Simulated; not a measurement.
C (space group P6/mmm)

```
C
1.0
    4.88963     0.00000     0.00000
   -1.22241     2.11727     0.00000
    0.00000     0.00000    20.08256
C
4
Direct
  0.33333   0.33333   0.00000
  0.83333   0.33333   0.00000
  0.16667   0.66667   0.00000
  0.66667   0.66667   0.00000
```

The atoms are displaced by Q × the pattern below (from a DFPT mode at M = (0.5, 0.0, 0.0), largest move 1; Q in Å), at fixed cell. (q is in reciprocal vectors of the primitive cell; the cell shown is doubled to hold the pattern.)

```tsv
atom	x	y	z
C1	0.000	0.000	-1.000
C2	0.000	0.000	1.000
C3	0.000	0.000	-1.000
C4	0.000	0.000	1.000
```

Calculation: LDA (plane waves to 420 eV, PAW, scalar-relativistic). k mesh 15×15×2 (Γ-centred), Fermi-Dirac smearing 0.05 eV. The energy includes the smearing's −TS. With partly filled bands, energies and forces of such displacements shift with the k mesh and the smearing. C was relaxed with its symmetry unable to fall. This structure is graphene: single flat honeycomb layers of carbon, kept about 20 Å apart by vacuum. ΔE is measured from the undisplaced structure.

```
Q (Å)   ΔE (meV/cell)
------  -------------
-0.100            203
-0.067             89
-0.033             22
0.000               0
0.033              22
0.067              89
0.100             203
```

Q: Which DFPT wavenumber at M = (0.5, 0.0, 0.0) belongs to this mode?
(A) 476 cm⁻¹
(B) 1351 cm⁻¹
(C) 1436 cm⁻¹
(D) 626 cm⁻¹

A: A, 476 cm⁻¹. The curvature of the scan gives 476 cm⁻¹

(A displaced cell: forces are minus the slopes of the energy, force constants its curvatures, and phonons follow from these.)
